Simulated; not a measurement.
AgBr:
```
AgBr
1.0
    0.00000     2.89240     2.89240
    2.89240     0.00000     2.89240
    2.89240     2.89240     0.00000
Ag Br
1 1
Direct
  0.50000   0.50000   0.50000
  0.00000   0.00000   0.00000
```

Plane-wave PAW r²SCAN gives a gap of 1.29 eV without spin–orbit coupling, maximum at L, minimum at Γ.

Problem. What happens when spin–orbit coupling is switched on?

Solution. The gap decreases by 0.08 eV, to 1.21 eV; maximum at L, minimum at Γ.

Problem. Give the electron effective mass with spin–orbit coupling.

Solution. 0.22 mₑ (isotropic).

Problem. Give the hole effective mass with spin–orbit coupling.

Solution. 0.45, 0.45, 1.00 mₑ (principal values).

Space group Fm-3m (rock salt). Symmetry was held in the r²SCAN relaxation; phonons on a q-mesh show no instability. The run is not spin-polarised.

Potentials: the later of the program's two PAW sets.
